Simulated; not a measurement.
**How much do the gradients of BaV2Co3H2O10 depend on the method?**

Cell: a diffraction structure from the COD whose atoms were relaxed with PBE, the cell held.

```
CELL_PARAMETERS angstrom
2.96050 1.70925 7.00533
-2.96050 1.70925 7.00533
0.00000 -3.41849 7.00533
ATOMIC_POSITIONS crystal
Ba 0.50000 0.50000 0.50000
V 0.08652 0.08652 0.08652
V 0.91348 0.91348 0.91348
Co 0.50000 0.50000 0.00000
Co 0.00000 0.50000 0.50000
Co 0.50000 0.00000 0.50000
H 0.76145 0.76145 0.76145
H 0.23855 0.23855 0.23855
O 0.16652 0.16652 0.16652
O 0.83348 0.83348 0.83348
O 0.22393 0.73470 0.22393
O 0.22393 0.22393 0.73470
O 0.73470 0.22393 0.22393
O 0.77607 0.26530 0.77607
O 0.26530 0.77607 0.77607
O 0.77607 0.77607 0.26530
O 0.71314 0.71314 0.71314
O 0.28686 0.28686 0.28686
```

Atom numbers follow the list; atoms alike are taken as one site, whose name carries the number of the first.

First run. Computed with an electronic-structure code: DFT, PBE, plane waves and PAW, scalar-relativistic, collinear spin, 420 eV cutoff, Γ-centred 5×5×5 k-points, Fermi–Dirac smearing 0.02 eV. Start moments as typed (μB): 0 0 0 3 -3 3 0 0 0 0 0 0 0 0 0 0 0 0 by atom.

| site | atom | V_zz (10²¹ V/m²) | η | m (μB) |
| --- | --- | --- | --- | --- |
| Ba | 1 | -17.10 | 0.00 | 0.00 |
| V | 2 | -0.53 | 0.05 | 0.02 |
| Co4 | 4 | -8.13 | 0.55 | 2.35 |
| Co5 | 5 | -10.69 | 0.33 | -2.26 |
| H | 7 | 2.43 | 0.00 | 0.00 |
| O9 | 9 | 2.02 | 0.03 | 0.00 |
| O11 | 11 | -3.53 | 0.69 | 0.01 |
| O13 | 13 | -3.65 | 0.55 | 0.06 |
| O17 | 17 | 6.15 | 0.04 | 0.03 |

Second run. The same atoms and settings, except that a Hubbard term is added (U = 4.4 eV on Co d).

(1) Given the first result, estimate the second.

Results:

(1) 

```
site  atom    V_zz     η  change of V_zz  m (μB)
  Ba     1  -17.12  0.00           -0.02    0.00
   V     2   -0.60  0.10           -0.07    0.02
 Co4     4   10.39  0.69               –    2.52
 Co5     5  -10.61  0.56           +0.08   -2.51
   H     7    2.46  0.00           +0.03    0.00
  O9     9    1.91  0.01           -0.11    0.00
 O11    11   -2.94  0.97           +0.59    0.01
 O13    13   -3.01  0.93           +0.64    0.03
 O17    17    7.61  0.03           +1.46    0.02
```

The largest change of V_zz along a kept axis is on O17, from 6.15 to 7.61. The whole tensor moves most on Co4, by 4.30 along its most changed direction. In per cent, |V_zz| changes by 0 on Ba, +13 on V, -1 on Co, +1 on H, -18 to +24 on O (all sites that start above 0.5, bar those whose gradient vanishes or changes sign or whose main axis turns by over 40°). Where |V_zz| stays above 0.1 and the axes keep their order, η moves most on O13, from 0.55 to 0.93. On Co4 the largest principal value lies along another axis in the second run, so the two V_zz can't be compared directly. The absolute magnetisation of the cell goes from 8.2 to 8.6 μB.

With these PAW files V_zz is typically within 2 to 3 % of all-electron values, but misses above 10 % occur on Co. The entry's hydrogen positions were far off; the other atoms hardly move on relaxation. The magnetic order is the one that the run reached from its start moments, not necessarily the measured one.
For the first run: The largest force is 0.4 eV/Å, so the atoms aren't at the calculated equilibrium and relaxing them would move these values. The electronic state that the run reached has lower symmetry than the atoms (orbital or charge order), so like atoms can differ and cubic sites can carry a gradient. Without spin–orbit coupling (the program notes it for Ba) the gradients can shift by some per cent, and by up to a factor of two, as the program warns. With a gap of 0.4 eV on this mesh, small gradients can still move by 0.1 × 10²¹ V/m² or more as the k-mesh gets denser.
For the second run: The largest force is 0.5 eV/Å, so the atoms aren't at the calculated equilibrium and relaxing them would move these values. Without spin–orbit coupling (the program notes it for Ba) the gradients can shift by some per cent, and by up to a factor of two, as the program warns.

Of two timed runs behind this (inputs of 18 atoms), the shorter needed 7.9 min of wall time and the longer 23 min, on 2 threads of Intel Xeon at 2.5 GHz (Skylake/Cascade Lake). Launch command: `dft run input.yaml --threads 2 --pin off --max-ram 5120MiB --backend cpu --events-out ev --progress --plain --runs-dir out`. The hosts were shared, and the program was a development build.
